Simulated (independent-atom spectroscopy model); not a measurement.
## X-ray reflectivity of Ni / La / SiO₂ / Ti / GaN

Simulated: specular X-ray reflectivity by Parratt recursion with Névot-Croce roughness and Henke factors; no beam divergence or background; θ is the grazing angle of incidence, not 2θ. Photon energy 10000 eV; layers from the top.

| layer | density (g/cm³) | thickness (nm) | roughness of its top (nm) |
| --- | --- | --- | --- |
| Ni | 8.25 | 2.37 | 0.25 |
| La | 5.44 | 7.5 | 0.69 |
| SiO₂ | 1.94 | 2.43 | 0.52 |
| Ti | 4.4 | 11.9 | 0.6 |
| GaN | 6.15 | substrate | 0.55 |

```csv
θ (°),log₁₀ R
0.08,-0.03
0.11,-0.04
0.14,-0.06
0.17,-0.08
0.2,-0.12
0.23,-0.25
0.26,-0.32
0.29,-0.63
0.32,-0.80
0.35,-0.86
0.38,-1.08
0.41,-1.52
0.44,-1.93
0.47,-1.83
0.5,-1.75
0.53,-1.76
0.56,-1.72
0.59,-1.69
0.62,-1.73
0.65,-1.88
0.68,-2.15
0.71,-2.45
0.74,-2.62
0.77,-2.70
0.8,-2.76
0.83,-2.72
0.86,-2.60
0.89,-2.53
0.92,-2.57
0.95,-2.72
0.98,-2.91
1.01,-3.08
1.04,-3.22
1.07,-3.39
1.1,-3.58
1.13,-3.61
1.16,-3.49
1.19,-3.43
1.22,-3.48
1.25,-3.60
1.28,-3.70
1.31,-3.74
1.34,-3.79
1.37,-3.92
1.4,-4.06
1.43,-4.11
1.46,-4.09
1.49,-4.12
1.52,-4.21
1.55,-4.28
1.58,-4.25
1.61,-4.19
1.64,-4.18
1.67,-4.24
1.7,-4.30
1.73,-4.33
1.76,-4.37
1.79,-4.46
1.82,-4.59
1.85,-4.66
```

The reflectivity stays below one half from 0.26° on. Away from its ends the grid shows 5 minima deeper than 0.02 in log₁₀ R, and log₁₀ R is -4.7 at 1.85°.
